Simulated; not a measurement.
One crystal and one scan (energy against volume) at two levels, PBE (plane waves to 420 eV, PAW, scalar-relativistic) and r2SCAN (plane waves to 500 eV, PAW, scalar-relativistic), each from its own relaxed cell and on its own mesh. The cell shown is that of PBE.

hypothetical SnSe$_{2}$ (rutile)

```
CELL_PARAMETERS angstrom
      6.56372     0.00000     0.00000
      0.00000     6.56372     0.00000
      0.00000     0.00000     4.02544
ATOMIC_POSITIONS crystal
  Sn 0.00000 0.00000 0.00000
  Sn 0.50000 0.50000 0.50000
  Se 0.30678 0.30678 0.00000
  Se 0.80678 0.19322 0.50000
  Se 0.19322 0.80678 0.50000
  Se 0.69322 0.69322 0.00000
```

E(V) scan at fixed shape, V₀ the volume above. The atoms relax within the cell's symmetry.

The energy includes the smearing's −TS. SnSe2 was placed on the rutile prototype; in this space group it isn't among the measured cells at hand, so it is a hypothetical phase, unless it forms under other conditions; the measured ambient cells at hand have space group No. 164. SnSe2 was relaxed with its symmetry unable to fall. With the shape held, the modulus is that of even scaling; a crystal free to change shape is softer. Both scans cover V/V₀ from 0.840 to 1.160.

ΔE (meV/atom), each from the relaxed starting cell of its own level:

| V/V₀ | PBE | r2SCAN |
|---|---|---|
| 0.840 | 150 | 171 |
| 0.867 | 98 | 112 |
| 0.893 | 59 | 67 |
| 0.920 | 31 | 36 |
| 0.947 | 13 | 15 |
| 0.973 | 3 | 4 |
| 1.000 | 0 | 0 |
| 1.027 | 3 | 3 |
| 1.053 | 11 | 12 |
| 1.080 | 22 | 26 |
| 1.107 | 38 | withheld |
| 1.133 | 56 | 65 |
| 1.160 | 77 | 89 |

**Question.** Estimate the r2SCAN value at 1.107 from the PBE value there and the ratio of the two levels in the two rows at larger volume, 1.133 and 1.160.

**Answer.** At 1.133 and 1.160 the ratio r2SCAN/PBE averages 1.158, which gives 1.158 × 38 = 44 meV/atom. The calculation gives 43 meV/atom, +13.2 % against PBE.

(A scan under strain: stresses follow from slopes of the energy per volume, elastic moduli from its curvatures.)
